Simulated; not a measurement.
## Is this Mg₅CdSe₆ stable against decomposition?

These are results of DFT PBE, scalar-relativistic, plane waves, PAW, not measurements. All cells share a 420 eV cutoff and Γ-centred k meshes spaced at most about 0.3 Å⁻¹ (2π included). No spin polarisation.

The zero of energy is the elements' standard structures at the same level; no fitted shifts are applied.

Temperature and zero-point effects are left out. The reference form of Se is held partly by dispersion forces, which this level lacks.

The competitors are the elements and 15 reference phases of this chemical system (from databases or known types, among them CdSe, CdSe2, Mg15Cd, Mg2Cd, Mg3Cd, Mg5Cd, Mg5Se, Mg7Cd), relaxed at the same level; other known phases may be missing.

The candidate was reached from: Mg and Cd ordered on zinc blende sites.

Space group P3m1 (No. 156). a = 4.265 Å, b = 4.265 Å, c = 20.866 Å, α = 90.00°, β = 90.00°, γ = 120.00°
```csv
atom,site,symmetry,x,y,z
Mg,1b,3m.,0.3333,0.6667,0.0013
Mg,1a,3m.,0.0000,0.0000,0.1664
Mg,1c,3m.,0.6667,0.3333,0.3315
Mg,1b,3m.,0.3333,0.6667,0.4964
Mg,1c,3m.,0.6667,0.3333,0.8361
Cd,1a,3m.,0.0000,0.0000,0.6682
Se,1b,3m.,0.3333,0.6667,0.1257
Se,1a,3m.,0.0000,0.0000,0.2908
Se,1c,3m.,0.6667,0.3333,0.4560
Se,1b,3m.,0.3333,0.6667,0.6207
Se,1a,3m.,0.0000,0.0000,0.7963
Se,1c,3m.,0.6667,0.3333,0.9606
```

The lowest competing mixture at this composition:

| phase | space group | source | share of atoms | ΔE_f (eV/atom) |
| --- | --- | --- | --- | --- |
| CdSe | F-43m (No. 216) | Materials Project | 0.1667 | -0.633 |
| MgSe | P6_3mc (No. 186) | Materials Project | 0.8333 | -1.261 |

Question: What are the hull's energy here, the candidate's formation energy and its margin?

Answer: The hull lies at -1.156 eV/atom, the weighted sum of the last column. The candidate has -1.149 eV/atom, which is 7 meV/atom above it. The candidate matches no cell in the subsets of the Crystallography Open Database and the Materials Project at hand. Such a margin is small enough for a metastable phase. Whether it is a true minimum wasn't tested by phonons.
